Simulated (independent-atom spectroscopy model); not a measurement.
# X-ray reflectivity of GaAs / Nb / InSb / MgO

Calculated: specular X-ray reflectivity by Parratt recursion with Névot-Croce roughness and Henke factors; no beam divergence or background; θ is the grazing angle of incidence, not 2θ. Photon energy 8047.8 eV; layers from the top.

| layer | density (g/cm³) | thickness (nm) | roughness of its top (nm) |
| --- | --- | --- | --- |
| GaAs | 4.99 | 9.62 | 0.46 |
| Nb | 8.48 | 1.98 | 0.17 |
| InSb | 5.39 | 10.2 | 0.23 |
| MgO | 3.58 | substrate | 0.18 |

(θ (°), log₁₀ R): (0.090, -0.01), (0.130, -0.01), (0.170, -0.02), (0.210, -0.03), (0.250, -0.04), (0.290, -0.10), (0.330, -0.30), (0.370, -0.94), (0.410, -2.38), (0.450, -2.55), (0.490, -2.08), (0.530, -1.70), (0.570, -1.55), (0.610, -1.60), (0.650, -1.81), (0.690, -2.20), (0.730, -2.78), (0.770, -3.67), (0.810, -3.75), (0.850, -3.01), (0.890, -2.62), (0.930, -2.44), (0.970, -2.42), (1.010, -2.53), (1.050, -2.76), (1.090, -3.12), (1.130, -3.57), (1.170, -4.07), (1.210, -4.06), (1.250, -3.61), (1.290, -3.30), (1.330, -3.16), (1.370, -3.15), (1.410, -3.28), (1.450, -3.52), (1.490, -3.85), (1.530, -4.25), (1.570, -4.67), (1.610, -4.90), (1.650, -4.47), (1.690, -4.11), (1.730, -3.95), (1.770, -3.95), (1.810, -4.11), (1.850, -4.41), (1.890, -4.76), (1.930, -4.96), (1.970, -5.12), (2.010, -5.59), (2.050, -6.52), (2.090, -5.42), (2.130, -5.08), (2.170, -5.09), (2.210, -5.45), (2.250, -6.06), (2.290, -5.49), (2.330, -5.11), (2.370, -5.02), (2.410, -5.14), (2.450, -5.44)

The reflectivity stays below one half from 0.37° on. Away from its ends the grid shows 6 minima deeper than 0.02 in log₁₀ R, and log₁₀ R is -5.4 at 2.45°.
